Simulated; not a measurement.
Relaxation of a generated cell, CoO placed in the AFLOW prototype AB_oC8_65_j_g (as in VIr); 4 atoms in the cell, which starts as Cmmm (No. 65), oS8; a = 5.4443 Å, b = 6.1600 Å, c = 2.5494 Å, α = β = γ = 90.00°. These are PBEsol (plane waves to 420 eV, PAW, scalar-relativistic) values and carry that method's errors. Γ-centred k-mesh 6×6×9 on the run's cell (coarser than for final values), Fermi–Dirac smearing 0.05 eV. This is the first round of the run. Spin-polarised start, with parallel moments on Co.

The optimiser's lines from the output (shortened; P is positive under compression):

```
relax step   1: F+E_penalty+E_count = -11301.60980664 eV  Δ(F+E_penalty+E_count) = +0.000e0 eV  max|allowed force component| = 1.683e0 eV/Å  Δτ_max = 0.0000 Å  P = -27.937 GPa  Ω = 42.749 Å³  (14 SCF iters, dr2 threshold 1.00e-7 eV, accepted)
relax step   2: F+E_penalty+E_count = -11302.51709398 eV  Δ(F+E_penalty+E_count) = -9.073e-1 eV  max|allowed force component| = 1.121e0 eV/Å  Δτ_max = 0.0703 Å  P = -22.303 GPa  Ω = 39.746 Å³  (9 SCF iters, dr2 threshold 4.00e-7 eV, accepted)
relax step   3: F+E_penalty+E_count = -11303.12284406 eV  Δ(F+E_penalty+E_count) = -6.058e-1 eV  max|allowed force component| = 5.862e-1 eV/Å  Δτ_max = 0.0525 Å  P = -11.420 GPa  Ω = 36.617 Å³  (9 SCF iters, dr2 threshold 4.00e-7 eV, accepted)
relax step   4: F+E_penalty+E_count = -11303.36607289 eV  Δ(F+E_penalty+E_count) = -2.432e-1 eV  max|allowed force component| = 2.511e-1 eV/Å  Δτ_max = 0.0801 Å  P = -7.924 GPa  Ω = 35.523 Å³  (10 SCF iters, dr2 threshold 4.00e-7 eV, accepted)
relax step   5: F+E_penalty+E_count = -11303.41070601 eV  Δ(F+E_penalty+E_count) = -4.463e-2 eV  max|allowed force component| = 1.704e-1 eV/Å  Δτ_max = 0.0693 Å  P = +5.862 GPa  Ω = 33.365 Å³  (9 SCF iters, dr2 threshold 4.00e-7 eV, accepted)
relax step   6: F+E_penalty+E_count = -11303.42918213 eV  Δ(F+E_penalty+E_count) = -1.848e-2 eV  max|allowed force component| = 3.440e-3 eV/Å  Δτ_max = 0.0182 Å  P = -0.169 GPa  Ω = 34.192 Å³  (8 SCF iters, dr2 threshold 4.00e-7 eV, accepted)
relax step   7: F+E_penalty+E_count = -11303.42934127 eV  Δ(F+E_penalty+E_count) = -1.591e-4 eV  max|allowed force component| = 1.972e-4 eV/Å  Δτ_max = 0.0007 Å  P = +0.002 GPa  Ω = 34.167 Å³  (6 SCF iters, dr2 threshold 9.87e-8 eV, accepted)
relax step   8: F+E_penalty+E_count = -11303.41573537 eV  Δ(F+E_penalty+E_count) = +1.361e-2 eV  max|allowed force component| = 1.590e-4 eV/Å  Δτ_max = 0.0000 Å  P = -0.655 GPa  Ω = 34.167 Å³  stress off target by 8.20e-1 GPa  SCF on the basis re-selected at this cell (its energy is not comparable with the rows above)  (10 SCF iters)
relax step   9: F+E_penalty+E_count = -11303.41644095 eV  Δ(F+E_penalty+E_count) = -7.056e-4 eV  max|allowed force component| = 2.183e-4 eV/Å  Δτ_max = 0.0001 Å  P = -0.001 GPa  Ω = 34.072 Å³  (6 SCF iters, dr2 threshold 4.00e-7 eV, accepted)
relax step  10: F+E_penalty+E_count = -11303.41582181 eV  Δ(F+E_penalty+E_count) = +6.191e-4 eV  max|allowed force component| = 2.109e-4 eV/Å  Δτ_max = 0.0000 Å  P = -0.017 GPa  Ω = 34.072 Å³  stress off target by 2.72e-2 GPa  SCF on the basis re-selected at this cell (its energy is not comparable with the rows above)  (8 SCF iters)
relax step  11: F+E_penalty+E_count = -11303.41583498 eV  Δ(F+E_penalty+E_count) = -1.317e-5 eV  max|allowed force component| = 2.341e-5 eV/Å  Δτ_max = 0.0000 Å  P = +0.000 GPa  Ω = 34.069 Å³  (6 SCF iters, dr2 threshold 1.85e-9 eV, accepted)
relax step  12: F+E_penalty+E_count = -11303.41583498 eV  Δ(F+E_penalty+E_count) = -1.110e-10 eV  max|allowed force component| = 2.666e-5 eV/Å  Δτ_max = 0.0000 Å  P = -0.000 GPa  Ω = 34.069 Å³  stress off target by 8.26e-4 GPa  SCF on the basis re-selected at this cell (its energy is not comparable with the rows above)  (4 SCF iters)
```

From the first to the last row the energy changes by -0.45 eV/atom and the volume by -20.3 %. The last row is marked as not comparable with the walk above it, whose basis was carried along; it does compare with step 1, since both stand on a basis selected at the nominal cutoff for their own cell.

Later rounds, restarted from the end of this one on a renewed k-mesh, logged 3 more steps and released under 0.01 eV/atom more. The final structure after all rounds: Pm-3m (No. 221), cP2, CsCl type; a = b = c = 2.573 Å, α = β = γ = 90.00°. Between re-selections the logged energies stand on a plane-wave basis carried along with the cell. Spin state reached: ferromagnetic (net 1.50 μB/atom), from parallel starting moments; other spin orders were not run from this start. Real CoO is an antiferromagnetic insulator. The d or f electrons are treated with no Hubbard U. A magnetic insulating state can be missed without it.

The run could not lower the symmetry of its start; a shaken copy of this end point relaxes with PBEsol to P6₃/mmc (No. 194), 0.42 eV/atom lower.

The relaxed structure here is a generated cell of CoO: the first start was made by placing the elements on the sites of a structure type, and the end was not matched to a known phase here, so it may be hypothetical. Known forms of CoO include space group No. 225.
